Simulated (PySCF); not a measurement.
A molecule has these computed properties:

- mean static polarisability (PBE/def2-TZVP, PySCF; gas phase, geometry r2SCAN-D4/def2-SVP): 86.7 bohr³
- mean static polarisability (ωB97X/def2-TZVP, PySCF; gas phase, geometry r2SCAN-D4/def2-SVP): 82.6 bohr³
- highest occupied level (ωB97X/def2-TZVP, PySCF; gas phase, geometry r2SCAN-D4/def2-SVP): -17.55 eV
- highest occupied level (PBE/def2-TZVP, PySCF; gas phase, geometry r2SCAN-D4/def2-SVP): -13.61 eV
- orbital gap (ωB97X/def2-TZVP, PySCF; gas phase, geometry r2SCAN-D4/def2-SVP): 9.77 eV
- orbital gap (PBE/def2-TZVP, PySCF; gas phase, geometry r2SCAN-D4/def2-SVP): 2.98 eV

Task: Which substance is it?
A) C2H6BClS2 (SMILES CSB(Cl)SC)
B) C2H3AlClF (SMILES C=[CH][Al]([F])[Cl])
C) H2BCl3O2Si (SMILES OB(O)[Si](Cl)(Cl)Cl)
D) Cl4Sb+ (SMILES [Cl][Sb+]([Cl])([Cl])[Cl])

Result: D, Cl4Sb+ (SMILES [Cl][Sb+]([Cl])([Cl])[Cl]). The others differ: H2BCl3O2Si (SMILES OB(O)[Si](Cl)(Cl)Cl) has highest occupied level -7.36 eV (PBE/def2-TZVP, PySCF; gas phase, geometry B3LYP-D3(BJ)/def2-SVP) and orbital gap 5.37 eV (PBE/def2-TZVP, PySCF; gas phase, geometry B3LYP-D3(BJ)/def2-SVP); C2H6BClS2 (SMILES CSB(Cl)SC) has highest occupied level -5.90 eV (PBE/def2-TZVP, PySCF; gas phase, geometry B3LYP-D3(BJ)/def2-SVP) and orbital gap 4.35 eV (PBE/def2-TZVP, PySCF; gas phase, geometry B3LYP-D3(BJ)/def2-SVP); C2H3AlClF (SMILES C=[CH][Al]([F])[Cl]) has highest occupied level -7.42 eV (PBE/def2-TZVP, PySCF; gas phase, geometry PBE0-D3(BJ)/def2-SVP) and orbital gap 5.00 eV (PBE/def2-TZVP, PySCF; gas phase, geometry PBE0-D3(BJ)/def2-SVP).
